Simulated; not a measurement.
## How far is this Fe₄Pt from the hull?

The calculation used DFT PBE, scalar-relativistic, plane waves, PAW. Settings: cutoff 420 eV, Γ-centred meshes spaced at most about 0.3 Å⁻¹, and about 0.25 Å⁻¹ or finer for metals (2π included), Gaussian smearing. Spin is collinear.

Formation energies are uncorrected and refer to the elements' standard structures at the same level.

Temperature and zero-point effects are left out. The k mesh leaves some 4 meV/atom of noise in the energy of each metallic cell. These runs have no spin–orbit coupling, which can matter for Pt. Another magnetic order may lie lower.

The competitors are the elements and 4 reference phases of this chemical system (from databases or known types: Fe2Pt, Fe3Pt, FePt, FePt3), relaxed at the same level; other known phases may be missing.

The candidate was reached from: Fe and Pt ordered on fcc sites.

```cif
data_structure
_symmetry_space_group_name_H-M 'P 1'
_symmetry_Int_Tables_number 1
_cell_length_a 4.8944
_cell_length_b 4.8944
_cell_length_c 4.8944
_cell_angle_alpha 95.073
_cell_angle_beta 95.073
_cell_angle_gamma 145.403
_cell_volume 63.56
loop_
_atom_site_label
_atom_site_type_symbol
_atom_site_fract_x
_atom_site_fract_y
_atom_site_fract_z
_atom_site_occupancy
Fe1 Fe 0.68813 0.89316 0.58129 1
Fe2 Fe 0.31187 0.10684 0.41871 1
Fe3 Fe 0.10684 0.68813 0.79497 1
Fe4 Fe 0.89316 0.31187 0.20503 1
Pt1 Pt 0.50000 0.50000 0.00000 1
```

The lowest competing mixture at this composition:

| phase | space group | source | share of atoms | ΔE_f (eV/atom) |
| --- | --- | --- | --- | --- |
| Fe | - | element | 0.6000 | -0.0018 |
| FePt | P4/mmm (No. 123) | COD | 0.4000 | -0.229 |

The lowest database cell of Fe (-0.0018) lies slightly below the reference, hence the non-zero entry.

Question: What are the hull's energy here, the candidate's formation energy and its margin?

Answer: The hull lies at -0.093 eV/atom, the weighted sum of the last column. The candidate has -0.078 eV/atom, which is 15 meV/atom above it. The candidate matches no cell in the subsets of the Crystallography Open Database and the Materials Project at hand. Such a margin is small enough for a metastable phase. Whether it is a true minimum wasn't tested by phonons. It carries parallel moments up to 2.7 μB.
